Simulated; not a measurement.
## Electric field gradients in WO$_{3}$

These are results of DFT PBEsol, scalar-relativistic, plane waves, PAW, not measurements. Plane waves to 420 eV; Γ-centred k mesh 10×10×10; fixed occupations. No spin polarisation.

Relaxed structure:
```xyz
4
Lattice="3.7993 0.0000 0.0000 0.0000 3.7993 0.0000 0.0000 0.0000 3.7993" Properties=species:S:1:pos:R:3 pbc="T T T"
W     0.0000    0.0000    0.0000
O     0.0000    0.0000    1.8997
O     0.0000    1.8997    0.0000
O     1.8997    0.0000    0.0000
```

Spin–orbit coupling is left out, which matters for gradients at heavy nuclei.

Question: Give V_zz (10²¹ V/m²) and the asymmetry η at each distinct site.

Answer:
```
      atom V_zz                 η
W (atom 1)  0.000  zero by symmetry
O (atom 2)   2.91              0.00
```

This form isn't the usual stable structure of the compound.

Cost: 1 run of about 0.06 core-minutes, on AMD EPYC 7R43 (Zen 3) (shared hosts).